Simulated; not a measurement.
A starting guess for SrScHO2:

```yaml
crystal:
  lattice:
    - [4.16030, 0.00000, 0.00000]
    - [0.00000, 4.16030, 0.00000]
    - [0.00000, 0.00000, 3.88510]
  atoms:
    - { symbol: Sr, position: [0.50000, 0.50000, 0.50000] }
    - { symbol: Sc, position: [0.00000, 0.00000, 0.00000] }
    - { symbol: O, position: [0.50000, 0.00000, 0.00000] }
    - { symbol: O, position: [0.00000, 0.50000, 0.00000] }
    - { symbol: H, position: [0.00000, 0.00000, 0.50000] }
```

Q: What pressure does plane-wave PAW r²SCAN find here?

A: -3.9 GPa.

Q: Cell and atoms are relaxed under the start's symmetry. What changes?

A: The volume shrinks by 3.5 % and the energy changes by -6 meV/atom; space group P4/mmm. Structure at the end of this first relaxation, on a coarse k-mesh:
```yaml
crystal:
  lattice:
    - [4.11296, 0.00000, 0.00000]
    - [0.00000, 4.11296, 0.00000]
    - [0.00000, 0.00000, 3.83722]
  atoms:
    - { symbol: Sr, position: [0.50000, 0.50000, 0.50000] }
    - { symbol: Sc, position: [0.00000, 0.00000, 0.00000] }
    - { symbol: O, position: [0.50000, 0.00000, 0.00000] }
    - { symbol: O, position: [0.00000, 0.50000, 0.00000] }
    - { symbol: H, position: [0.00000, 0.00000, 0.50000] }
```

The start of the workflow was typed in or built on a structure type; neither database checked (COD, Materials Project) lists it. Whether it is the stable phase at ambient conditions was not checked. The r²SCAN relaxation kept the symmetry of its start; whether a distortion lowers the energy is not shown. The run is not spin-polarised.

Potentials: the earlier of the program's two PAW sets. The files were generated under PBE; for other functionals the program regenerates the frozen cores, and for LDA and PBEsol the local potential too.
